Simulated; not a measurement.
A distorted cell of Ge (space group I4_1/amd):

```
Ge
1.0
   -2.55921     2.55921     1.34444
    2.55921    -2.55921     1.34444
    2.55921     2.55921    -1.34444
Ge
2
Direct
  0.25000   0.75000   0.50000
  0.50000   0.50000   0.00000
```

These are PBEsol (plane waves to 420 eV, PAW, scalar-relativistic) values and carry that method's errors. k mesh 19×19×19 (Γ-centred), Fermi-Dirac smearing 0.05 eV. Energies are smeared free energies. Stress and pressure are positive under compression. With partly filled bands, the response to shear is sensitive to the k mesh, so small differences along c/a are uncertain. Ge was relaxed with its symmetry unable to fall. This structure of Ge comes from the Materials Project and wasn't matched to a measured cell, so whether it has been observed is unchecked; the measured ambient cells at hand have space group No. 227.

### Question
Give the stress tensor in GPa and the pressure.

### Answer
```
    2.4      0.0      0.0
    0.0      2.4      0.0
    0.0      0.0      6.4
```
The pressure, a third of the trace, is 3.7 GPa.

### Question
It is the relaxed cell deformed to V/V₀ = 0.960, (c/a)/(c/a)₀ = 0.960, c along z, fractional positions held. What is its energy relative to the relaxed cell?

### Answer
14 meV/atom.

(Under strain, the slope of the energy per volume gives the stress and its curvature an elastic modulus.)
